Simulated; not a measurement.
Sc$_{2}$C in space group R-3m (No. 166; Sc on 6c, C on 3a) at seven volumes, plane-wave PAW PBEsol, shape and atoms relaxed at each. One row is withheld.

| V (Å³/atom) | P (GPa) |
|---|---|
| 15.698 | 9.37 |
| 16.216 | 5.75 |
| 16.734 | 2.63 |
| 17.251 | 0.00 |
| 17.769 | ? |
| 18.286 | -4.00 |
| 18.804 | -5.43 |

### Question
Fit the shown pressures and predict the withheld one.

### Answer
Third-order Birch–Murnaghan: P = (3/2)B₀(x^(7/2) − x^(5/2))[1 + (3/4)(B′ − 4)(x − 1)] with x = (V₀/V)^(2/3). Least squares on the six rows gives V₀ = 17.257 Å³/atom, B₀ = 78.64 GPa, B′ = 4.91. At V = 17.769, x = 0.9807 and P = -2.14 GPa. The run itself gave -2.20 GPa.

The start of the workflow was typed in or built on a structure type; neither database checked (COD, Materials Project) lists it. Its standing as an ambient phase is unchecked. The cell was relaxed with PBEsol under the symmetry of its start; whether a distortion lowers the energy is not shown. The run is not spin-polarised.

Potentials: the earlier of the program's two PAW sets. The files were generated under PBE; for other functionals the program regenerates the frozen cores, and for LDA and PBEsol the local potential too.
